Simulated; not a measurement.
Input:

Input:
```yaml
crystal:
  lattice:
    - [4.1549809825, 0.0, 0.0]
    - [0.0, 4.1549809825, 0.0]
    - [0.0, 0.0, 2.6613592307]
  atoms:
    - { symbol: Si, position: [0.5, 0.5, 0.5] }
    - { symbol: Si, position: [0.0, 0.0, 0.0] }
    - { symbol: O, position: [0.6944285305, 0.6944285305, 0.0] }
    - { symbol: O, position: [0.3055714695, 0.3055714695, 0.0] }
    - { symbol: O, position: [0.8055714695, 0.1944285305, 0.5] }
    - { symbol: O, position: [0.1944285305, 0.8055714695, 0.5] }
kpoints:
  mp_grid: { grid: [7, 7, 10] }
basis: { xc_grid: 2 }
hamiltonian:
  xc: lda
  pseudopotentials: { paw: { folder: ./paw }, kind: paw }
scf:
  occupations: { method: gaussian, width: 0.01 }
relax:
  f_tol: 0.002
  max_steps: 60
  cell: { stress_tol: 0.03 }
output: { eigenvalues: true }
```

Output (shortened):

```
Pseudopotential: Si, paw, valence charge 4
Pseudopotential: O, paw, valence charge 6
Functional definition: SPW92
Crystal: 6 atoms, lattice volume = 45.945 Å³
Basis set: ecut = 420 eV, 913 PW (Γ), exchange–correlation on 60×60×36 points (8 copies of the dense FFT grid, shifted against one another)
Bands: 22, of which v1, the nominal top of the filled ones, is band 16 counted from 1 (15 counted from 0)
Symmetry: 16 space group operations
Space group: P42/mnm (ITA 136), of the structure as read, at distance tolerance 3.6e-5 Å
k-points: 60 of 490
SCF iter   1: F=—  HF=-3447.546957 eV  |F-HF|=—  |Δ(HF+E_count)|=         —  Δρ=1.40e-1  dr2=7.15e0  ethr=3.10e-3  ⟨swp⟩=6.2  Hψ=7226  notcnv=0
preconditioner: auto → none
SCF iter   2: F=—  HF=-3445.624141 eV  |F-HF|=—  |Δ(HF+E_count)|=    1.92e0  Δρ=6.35e-2  dr2=6.91e-1  ethr=3.10e-3  ⟨swp⟩=3.0  Hψ=3294  notcnv=0  defer=100
SCF iter   3: F=—  HF=-3445.448763 eV  |F-HF|=—  |Δ(HF+E_count)|=   1.75e-1  Δρ=2.21e-2  dr2=8.02e-2  ethr=2.16e-3  ⟨swp⟩=2.3  Hψ=2474  notcnv=0  defer=100
SCF iter   4: F=—  HF=-3445.450764 eV  |F-HF|=—  |Δ(HF+E_count)|=   2.00e-3  Δρ=1.72e-3  dr2=4.60e-4  ethr=2.51e-4  ⟨swp⟩=2.0  Hψ=1713  notcnv=0  defer=101
SCF iter   5: F=—  HF=-3445.450959 eV  |F-HF|=—  |Δ(HF+E_count)|=   1.95e-4  Δρ=2.23e-4  dr2=8.76e-6  ethr=1.44e-6  ⟨swp⟩=2.0  Hψ=2147  notcnv=0  defer=101
SCF iter   6: F=—  HF=-3445.450965 eV  |F-HF|=—  |Δ(HF+E_count)|=   6.12e-6  Δρ=3.66e-5  dr2=2.80e-7  ethr=2.74e-8  ⟨swp⟩=2.0  Hψ=2181  notcnv=0  defer=101
SCF iter   7: F=-3445.450965 eV  HF=-3445.450965 eV  |F-HF|=9.02e-9  |Δ(HF+E_count)|=   3.98e-8  Δρ=7.46e-6  dr2=1.29e-8  ethr=3.13e-10  ⟨swp⟩=10.5  Hψ=6329  notcnv=0
SCF 1 converged in 7 iterations: F = -3445.450965 eV  dr2 = 1.29e-8
relax step   1: F+E_penalty+E_count = -3445.45096499 eV  Δ(F+E_penalty+E_count) = +0.000e0 eV  max|allowed force component| = 4.327e-5 eV/Å  Δτ_max = 0.0000 Å  P = -0.008 GPa  Ω = 45.945 Å³  (7 SCF iters, dr2 threshold 1.00e-7 eV, accepted)
Crystal: 6 atoms, lattice volume = 45.945 Å³
iter 1 solved again at ethr=1.18e-7 eV; its pass at ethr=3.10e-3 eV (dr2=3.79e-5 eV) is discarded
SCF iter   1: F=—  HF=-3445.450965 eV  |F-HF|=—  |Δ(HF+E_count)|=         —  Δρ=7.62e-6  dr2=1.38e-8  ethr=1.18e-7  ⟨swp⟩=3.0  Hψ=11435  notcnv=0
preconditioner: auto → none
SCF iter   2: F=—  HF=-3445.450965 eV  |F-HF|=—  |Δ(HF+E_count)|=   1.58e-7  Δρ=2.19e-6  dr2=1.62e-9  ethr=4.31e-11  ⟨swp⟩=3.1  Hψ=2610  notcnv=0
SCF iter   3: F=—  HF=-3445.450965 eV  |F-HF|=—  |Δ(HF+E_count)|=  3.42e-10  Δρ=9.85e-7  dr2=1.84e-10  ethr=5.08e-12  ⟨swp⟩=2.0  Hψ=2022  notcnv=0
SCF iter   4: F=-3445.450965 eV  HF=-3445.450965 eV  |F-HF|=2.27e-12  |Δ(HF+E_count)|=  2.64e-11  Δρ=1.39e-7  dr2=3.14e-12  ethr=1.00e-12  ⟨swp⟩=6.1  Hψ=6047  notcnv=0
SCF 2 converged in 4 iterations: F = -3445.450965 eV  dr2 = 3.14e-12
relax step   2: F+E_penalty+E_count = -3445.45096500 eV  Δ(F+E_penalty+E_count) = -5.557e-9 eV  max|allowed force component| = 3.701e-5 eV/Å  Δτ_max = 0.0000 Å  P = -0.008 GPa  Ω = 45.945 Å³  stress off target by 8.48e-3 GPa  SCF on the basis re-selected at …
basis re-selected at this cell: Δ(F+E_penalty+E_count) = -5.557e-9 eV, ΔP = -0.001 GPa vs the last step
the relaxation is at rest under the 16 symmetry operations that the run kept from its start: a minimum is not shown …
SCF converged after 4 iterations
Stability not checked: this state was not tested for a lower state beside it, because too few of the mixer's solves of this state at the end of the SCF gave a …
Free energy (F): -3445.450965 eV
Harris-Foulkes:  -3445.450965 eV  (|F-HF|=2.27e-12)
Internal energy: -3445.450965 eV  (E = F + TS)
E sigma→0 (E₀):  -3445.450965 eV
Fermi energy:    13.379293 eV
--- Per-component energies (eV) ---
  E_band       = 61.419411
  E_kinetic    = 785.183491
  E_local      = -1194.708519  (includes V_loc(G=0)·N_el)
  E_nonlocal   = 260.777890
  E_hartree    = 433.024678
  E_xc         = -400.453221
  E_vxc        = -467.686756  (∫ρ·V_xc dr)
  E_paw        = -1581.935620  (= ΣΔE_a)
  E_vpaw       = -188.199326  (= ΣTr[D̂ρ^β])
  E_aug_tail   = 0.003252  (compensation charges beyond the density's cutoff)
  E_ewald      = -1747.899264
  E_core_change = 0.556347  (= ΣΔE_core)
  E_smearing   =  0.000000  (= −TS)
  E_closure    =  0.000000  (closes the sum)
  Σ components = -3445.450965   (vs F -3445.450965, Δ=0.00e0)
  [band-id]    e_kinetic+e_local+e_nonlocal+2·e_hartree+e_vxc+e_vpaw+e_augmentation_tail = 61.419388   (vs E_band 61.419411, Δ=-2.29e-5)
--- Forces (eV/Å), atoms counted from 1 ---
  atom   1  Si     0.00000000     0.00000000     0.00000000
  atom   2  Si     0.00000000     0.00000000     0.00000000
  atom   3  O     -0.00003701    -0.00003701     0.00000000
  atom   4  O      0.00003701     0.00003701     0.00000000
  atom   5  O      0.00003701    -0.00003701     0.00000000
  atom   6  O     -0.00003701     0.00003701     0.00000000
  max |Σ_I F_I| component: 1.73e-18 eV/Å
--- Stress (GPa, compression-positive) ---
       -0.008240       0.000000       0.000000
        0.000000      -0.008240       0.000000
        0.000000       0.000000      -0.008480
  P = ⅓ Tr σ = -0.0083 GPa (-0.083 kbar)
--- Band table (eV; the first three rows and the last of 60) ---
  k-point 0: bands = ["-12.0735", "-8.2699", "-8.2699", "-7.9871", "-0.5474", "3.8947", "3.8947", "3.9634", "4.9242", "5.2649", "7.2546", "7.2546", "7.9145", "9.5624", "9.5624", "10.4715", "16.2871", "16.9492", "18.8655", "18.8655", "21.2468", "21.9498"]
  k-point 1: bands = ["-11.9366", "-8.1976", "-8.1976", "-7.9711", "-0.4994", "4.0082", "4.0082", "4.1130", "4.5385", "5.0721", "6.7880", "6.7880", "7.4428", "9.4629", "9.4629", "10.3434", "16.7635", "17.6909", "19.4573", "19.4573", "20.7119", "22.5522"]
  k-point 2: bands = ["-11.5362", "-7.9993", "-7.9993", "-7.9717", "-0.3862", "3.7984", "4.3350", "4.3350", "4.3916", "4.5534", "5.7150", "5.7150", "6.4986", "9.1468", "9.1468", "9.9407", "17.6870", "19.3939", "20.3398", "20.8648", "20.8648", "23.4161"]
  k-point 59: bands = ["-8.9062", "-8.8857", "-7.6854", "-7.6491", "-0.4761", "-0.3533", "2.1060", "2.1541", "4.9781", "5.8193", "5.8714", "6.6414", "8.5182", "8.5813", "8.7821", "8.9208", "17.7394", "17.7639", "21.3911", "21.4568", "21.9016", "22.0701"]
--- Relaxed structure (1 steps of the walk, 1 accepted, 1 SCFs on fresh bases) ---
  F+E_penalty+E_count = -3445.45096500 eV   max|allowed force component| = 3.701e-5 eV/Å   (the final SCF, on the basis selected at the relaxed cell)
  cell:  # Å, volume = 45.9454 Å³
    - [4.1549809825, 0.0, 0.0]
    - [0.0, 4.1549809825, 0.0]
    - [0.0, 0.0, 2.6613592307]
  atoms:
    - { symbol: Si, position: [0.49999999999999994, 0.49999999999999994, 0.5] }
    - { symbol: Si, position: [0.0, 0.0, 0.0] }
    - { symbol: O, position: [0.6944285305, 0.6944285305, 0.0] }
    - { symbol: O, position: [0.3055714695, 0.3055714695, 0.0] }
    - { symbol: O, position: [0.8055714694999999, 0.1944285305, 0.5] }
    - { symbol: O, position: [0.1944285305, 0.8055714694999999, 0.5] }
```

Cost: roughly 5 core-seconds on shared cores.

Space group P4_2/mnm (rutile). This is a known high-pressure phase of the composition, computed here at zero pressure and temperature. The LDA relaxation kept the symmetry of its start; whether a distortion lowers the energy is not shown.

Potentials: the earlier of the program's two PAW sets. The files were generated under PBE; for other functionals the program regenerates the frozen cores, and for LDA and PBEsol the local potential too.

The program is a plane-wave DFT code.
